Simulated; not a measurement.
Input and command of a plane-wave DFT calculation:

```yaml
crystal:
  lattice:
    - [4.2463262214, 0.0, 0.0]
    - [-2.1231631107, 3.6774263805, 0.0]
    - [0.0, 0.0, 7.7156467054]
  atoms:
    - { symbol: Sr, position: [0.6666666667, 0.3333333333, 0.6780877666] }
    - { symbol: Sr, position: [0.3333333333, 0.6666666667, 0.3219122334] }
    - { symbol: I, position: [0.0, 0.0, 0.0] }
basis:
  ecutwfc: 420
kpoints:
  mp_grid: { grid: [6, 6, 4] }
hamiltonian:
  xc: pbe
scf:
  occupations: { method: gaussian, width: 0.1 }
output:
  forces: true
  stress: true
  eigenvalues: true
relax:
  adjacent_minimum: "off"
  f_tol: 0.0325
  max_steps: 70
  cell: { stress_tol: 0.24 }
```

```bash
dft run input.yaml --threads 2 --pin off --max-ram 5120MiB --backend cpu --events-out ev --progress --plain --runs-dir out
```

Processor: Intel(R) Xeon(R) Platinum 8259CL CPU @ 2.50GHz (Skylake/Cascade Lake), 2 threads, on a host shared with other jobs.

Task: How long does it run, and how much memory does it take?

Result: About 16 s on 2 threads of Intel(R) Xeon(R) Platinum 8259CL CPU @ 2.50GHz (Skylake/Cascade Lake), with other jobs on the host, peak memory 0.56 GiB. It solves 23 bands at 24 k points (the mesh reduced by the symmetry that the task leaves, which can be less than the crystal's) with about 2687 plane waves (on the last cell), in 39 SCF iterations over 5 ionic steps.
